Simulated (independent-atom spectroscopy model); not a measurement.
Simulated ion backscattering from a thin film (Rutherford cross sections with L'Ecuyer screening, mean atomic weights, no energy loss or resonances); ideal resolution, and atoms about as light as the ion give no peak. Conditions: 1.5 MeV ⁴He ions, scattering angle 150°.

Q: Which composition gives this spectrum?

| energy (keV) | relative intensity |
| --- | --- |
| 675 | 29.8 |
| 1022 | 70.5 |
| 1268 | 100.0 |

In this model the signal per atom, relative to the largest, is 0.0497 for the peak at 675, 0.235 for the peak at 1022, 1.00 for the peak at 1268.

A. K₂YF₂
B. K₂YF₃
C. K₃YF₆
D. KY₃F₁₀

A: C. Assignments: 675 F, 1022 K, 1268 Y. Intensity over signal per atom gives F 29.8/0.0497 ≈ 600, K 70.5/0.235 ≈ 300, Y 100.0/1.00 ≈ 100, in the ratio 6 : 3 : 1.
